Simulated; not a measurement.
CuI:
```
CuI
1.0
    3.53927     0.00000     0.00000
    0.00000     3.53927     0.00000
    0.00000     0.00000     3.53927
Cu I
1 1
Direct
  0.00000   0.00000   0.00000
  0.50000   0.50000   0.50000
```

Relaxed with PBEsol. Special points in fractions of this cell's reciprocal vectors: Γ (0.000, 0.000, 0.000); X (0.000, 0.500, 0.000); M (0.500, 0.500, 0.000); R (0.500, 0.500, 0.500).

### Question
List the band energies nearest the Fermi level at these points for PBEsol with spin–orbit coupling (plane waves, PAW).

### Answer
In eV from the Fermi level; about four levels below and three above (degenerate sets whole), none deeper than 8.9 eV; points with the same levels are listed once.

```csv
k,below,above
Γ,-1.39 -1.39 -1.39 -1.39 -0.20 -0.20,5.35 5.35 5.35 5.35
X,-1.55 -1.55 -0.20 -0.20,0.50 0.50 3.56 3.56
M,-0.53 -0.53 -0.15 -0.15,7.38 7.38 7.61 7.61
R,-0.72 -0.72 -0.72 -0.72,1.37 1.37 1.42 1.42 1.42 1.42
```

Space group Pm-3m (CsCl type). The start of the workflow was typed in or built on a structure type; neither database checked (COD, Materials Project) lists it. It is not the phase usual at ambient conditions (space group No. 216). The cell was relaxed with PBEsol under the symmetry of its start. At this level the phase is dynamically unstable (imaginary phonons). The workflow began spin-polarised and lost its moments. Its formation energy is positive at this level, so the cell may be metastable or incomplete.

Potentials: the earlier of the program's two PAW sets. The files were generated under PBE; for other functionals the program regenerates the frozen cores, and for LDA and PBEsol the local potential too.
